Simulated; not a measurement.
An input:

Input:
```yaml
crystal:
  lattice:
    - [-4.238, 4.238, 3.8571]
    - [4.238, -4.238, 3.8571]
    - [4.238, 4.238, -3.8571]
  atoms:
    - { symbol: Hf, position: [0.0, 0.0, 0.0] }
    - { symbol: Hf, position: [0.75, 0.25, 0.5] }
    - { symbol: Ge, position: [0.25, 0.75, 0.5] }
    - { symbol: Ge, position: [0.5, 0.5, 0.0] }
    - { symbol: S, position: [0.13409, 0.3192, 0.81489] }
    - { symbol: S, position: [0.0692, 0.75431, 0.68511] }
    - { symbol: S, position: [0.50431, 0.3192, 0.18511] }
    - { symbol: S, position: [0.0692, 0.38409, 0.31489] }
    - { symbol: S, position: [0.61591, 0.9308, 0.68511] }
    - { symbol: S, position: [0.6808, 0.86591, 0.18511] }
    - { symbol: S, position: [0.24569, 0.9308, 0.31489] }
    - { symbol: S, position: [0.6808, 0.49569, 0.81489] }
kpoints:
  mp_grid: { grid: [4, 4, 4] }
basis: { xc_grid: 2 }
hamiltonian:
  xc: pbe
  pseudopotentials: { paw: { folder: ./paw }, kind: paw }
scf:
  occupations: { method: gaussian, width: 0.05 }
relax:
  f_tol: 0.02
  max_steps: 150
  cell: {}
output: { eigenvalues: true }
```

### Question
How many symmetry operations and irreducible k-points will the run report?

### Answer
16 operations, 13 of 64 k-points.

### Question
With a cutoff of 420 eV, how many plane waves at Γ?

### Answer
5409.

It took about 120 core-seconds (a rough figure) on shared server cores.

Space group I4_1/amd. The start of the workflow was typed in or built on a structure type; neither database checked (COD, Materials Project) lists it. Its standing as an ambient phase is unchecked. The PBE relaxation kept the symmetry of its start; whether a distortion lowers the energy is not shown. The run is not spin-polarised. Scalar-relativistic: spin–orbit coupling is off unless named, which matters more the heavier the elements.

Potentials: the earlier of the program's two PAW sets.

The program is a plane-wave DFT code.
